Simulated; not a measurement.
The relaxed structure here is a generated cell of GeW3: the first start was made by placing the elements on the sites of a structure type, and the end was not matched to a known phase here, so it may be hypothetical.

A relaxed structure of GeW3. Space group P6₃22 (No. 182), AFLOW prototype AB3_hP8_182_c_g (as in Fe3C). The numbers are results of r2SCAN (plane waves to 500 eV, PAW, scalar-relativistic), not measurements.

```cif
data_Ge2W6
_chemical_formula_sum 'W6 Ge2'
_space_group_name_H-M_alt 'P 1'
_space_group_IT_number 1
_cell_length_a 6.04837
_cell_length_b 6.04837
_cell_length_c 4.61218
_cell_angle_alpha 90.000
_cell_angle_beta 90.000
_cell_angle_gamma 120.000
loop_
_space_group_symop_operation_xyz
  'x, y, z'
loop_
_atom_site_label
_atom_site_type_symbol
_atom_site_fract_x
_atom_site_fract_y
_atom_site_fract_z
_atom_site_occupancy
W1 W 0.25341 0.00000 0.00000 1
W2 W 0.25341 0.25341 0.50000 1
W3 W 0.00000 0.25341 0.00000 1
W4 W 0.74659 0.00000 0.50000 1
W5 W 0.74659 0.74659 0.00000 1
W6 W 0.00000 0.74659 0.50000 1
Ge1 Ge 0.33333 0.66667 0.25000 1
Ge2 Ge 0.66667 0.33333 0.75000 1
```

```json
{
  "volume_per_atom": "18.27 Å³",
  "band_gap": "no gap (metallic)",
  "Density of states at the Fermi level": "about 0.55 states/eV/atom (0.05 eV Fermi–Dirac broadening, 9×9×10 k-mesh)",
  "shortest_distances": "Ge–W 2.57 Å; W–W 2.65 Å",
  "k-mesh": "9×9×10"
}
```

Band energies at high-symmetry points (eV from the Fermi level; labels of this space group; no spin-orbit coupling), from −5 eV up to 1.9 eV:

```tsv
point	energies
Γ	-4.91 -4.91 -4.72 -4.42 -4.42 -3.72 -3.72 -3.33 -3.31 -3.31 -2.40 -1.80 -1.69 -1.69 -1.42 -1.16 -1.16 0.18 0.48 0.48 0.54 0.54 1.65 1.65 1.66 1.66
M	-4.41 -4.29 -4.21 -4.19 -3.72 -3.55 -3.05 -2.81 -2.65 -2.63 -2.10 -1.93 -1.91 -1.64 -1.12 -1.04 -0.03 0.30 0.32 0.83 1.02 1.09 1.40 1.44 1.75
K	-4.88 -4.56 -3.92 -3.65 -3.65 -3.20 -3.07 -3.07 -2.65 -2.65 -2.56 -2.11 -1.73 -1.73 -1.11 -1.11 0.21 0.51 0.51 0.59 0.86 0.86 1.43 1.43
A	-4.61 -4.61 -4.31 -4.31 -3.49 -3.49 -2.34 -2.34 -2.19 -2.19 -2.15 -2.15 -1.87 -1.87 -0.06 -0.06 0.34 0.34 0.46 0.46 1.88 1.88
L	-4.50 -4.50 -4.24 -4.24 -3.40 -3.40 -3.00 -3.00 -2.61 -2.61 -1.89 -1.89 -1.06 -1.06 -0.30 -0.30 0.40 0.40 1.27 1.27 1.50 1.50 1.86 1.86
H	-4.57 -4.57 -4.33 -4.33 -3.44 -3.44 -3.05 -3.05 -2.38 -2.38 -2.28 -2.28 -0.96 -0.96 -0.20 -0.20 0.41 0.41 1.19 1.19 1.76 1.76
```

No spin polarisation in the result.

The run could not lose the symmetry of its start, so the end can be a saddle point.
